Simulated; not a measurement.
Input, command and steps of a relaxation.

```yaml
crystal:
  lattice:
    - [3.8938545556, 0.0, 0.0]
    - [0.0, 9.9398785716, 0.0]
    - [0.0, 0.0, 3.893075553]
  atoms:
    - { symbol: Sc, position: [0.0, 0.140013301, 0.25] }
    - { symbol: Sc, position: [0.5, 0.359986699, 0.75] }
    - { symbol: Sc, position: [0.5, 0.640013301, 0.25] }
    - { symbol: Sc, position: [0.0, 0.859986699, 0.75] }
    - { symbol: Ga, position: [0.0, 0.4194061188, 0.25] }
    - { symbol: Ga, position: [0.5, 0.0805938812, 0.75] }
    - { symbol: Ga, position: [0.5, 0.9194061188, 0.25] }
    - { symbol: Ga, position: [0.0, 0.5805938812, 0.75] }
basis:
  ecutwfc: 420
kpoints:
  mp_grid: { grid: [10, 4, 10] }
hamiltonian:
  xc: pbesol
scf:
  occupations: { method: gaussian, width: 0.1 }
output:
  forces: true
  stress: true
  eigenvalues: true
relax:
  adjacent_minimum: "off"
  f_tol: 0.008
  max_steps: 40
  cell: { stress_tol: 0.015, fix: [a, b, gamma] }
```

```bash
dft run input.yaml --threads 1 --pin off --max-ram 2560MiB --backend cpu --events-out ev --progress --plain --runs-dir out
```

Computed with DFT PBEsol, scalar-relativistic, plane waves, PAW.

Of 4 frames 3 are shown, positions in Å and forces in eV/Å; the SCF threshold varies from step to step. Steps run on the plane waves of an earlier cell, with a Pulay correction in the pressure. The basis is chosen afresh for the last frame, the zero of the energies, and at times for earlier ones too; energy and pressure can step there, also at an unchanged geometry. Where two frames share a geometry here, they differ by under 2 meV/atom and 0.3 GPa.

```xyz
8
Lattice="3.8939 0.0000 0.0000 0.0000 9.9399 0.0000 0.0000 0.0000 3.8931" Properties=species:S:1:pos:R:3:forces:R:3 pbc="T T T" step=1 free_energy_over_end_meV_per_atom=0.43 pressure_GPa=2.56
Sc    0.0000    1.3917    0.9733    0.0000    0.0349    0.0000
Sc    1.9469    3.5782    2.9198    0.0000   -0.0349    0.0000
Sc    1.9469    6.3617    0.9733    0.0000    0.0349    0.0000
Sc    0.0000    8.5482    2.9198    0.0000   -0.0349    0.0000
Ga    0.0000    4.1688    0.9733    0.0000   -0.0039    0.0000
Ga    1.9469    0.8011    2.9198    0.0000    0.0039    0.0000
Ga    1.9469    9.1388    0.9733    0.0000   -0.0039    0.0000
Ga    0.0000    5.7710    2.9198    0.0000    0.0039    0.0000
8
Lattice="3.8939 0.0000 0.0000 0.0000 9.9399 0.0000 0.0000 0.0000 3.9305" Properties=species:S:1:pos:R:3:forces:R:3 pbc="T T T" step=2 free_energy_over_end_meV_per_atom=0.22 pressure_GPa=1.62
Sc    0.0000    1.4032    0.9826    0.0000   -0.0420    0.0000
Sc    1.9469    3.5667    2.9479    0.0000    0.0420    0.0000
Sc    1.9469    6.3731    0.9826    0.0000   -0.0420    0.0000
Sc    0.0000    8.5367    2.9479    0.0000    0.0420    0.0000
Ga    0.0000    4.1759    0.9826    0.0000   -0.0249    0.0000
Ga    1.9469    0.7940    2.9479    0.0000    0.0249    0.0000
Ga    1.9469    9.1459    0.9826    0.0000   -0.0249    0.0000
Ga    0.0000    5.7639    2.9479    0.0000    0.0249    0.0000
8
Lattice="3.8939 0.0000 0.0000 0.0000 9.9399 0.0000 0.0000 0.0000 3.9190" Properties=species:S:1:pos:R:3:forces:R:3 pbc="T T T" step=4 free_energy_over_end_meV_per_atom=0.00 pressure_GPa=1.92
Sc    0.0000    1.3954    0.9797    0.0000    0.0066    0.0000
Sc    1.9469    3.5745    2.9392    0.0000   -0.0066    0.0000
Sc    1.9469    6.3654    0.9797    0.0000    0.0066    0.0000
Sc    0.0000    8.5445    2.9392    0.0000   -0.0066    0.0000
Ga    0.0000    4.1714    0.9797    0.0000   -0.0047    0.0000
Ga    1.9469    0.7986    2.9392    0.0000    0.0047    0.0000
Ga    1.9469    9.1413    0.9797    0.0000   -0.0047    0.0000
Ga    0.0000    5.7685    2.9392    0.0000    0.0047    0.0000
```

The run took 5.1 min on 1 thread of Arm Neoverse V1 (shared host), peak memory 0.88 GiB.